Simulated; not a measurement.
According to the unnamed program at the PBE level (PAW), AlN in the rock salt structure (Fm-3m) relaxes to a = 4.071 Å. Al has 6 nearest neighbours from 2.04 Å (octahedral); N has 6 nearest neighbours from 2.04 Å (octahedral). Its formation energy from the elements is -1.19 eV/atom, with no fitted shifts.

The Kohn–Sham gap is 4.44 eV (indirect). The valence maximum lies at Γ and the conduction minimum at X (3 equivalent valleys). Electrons at the band edge weigh 0.33, 0.33, 0.58 mₑ (principal values).

An equation-of-state fit gives a bulk modulus of 251 GPa.

This is a known high-pressure phase of the composition, computed here at zero pressure and temperature. Symmetry was held in the PBE relaxation; whether a distortion lowers the energy is not shown. The references are the lowest solids computed at this level, not always the standard phases (solids in place of the gases).

Potentials: the later of the program's two PAW sets.
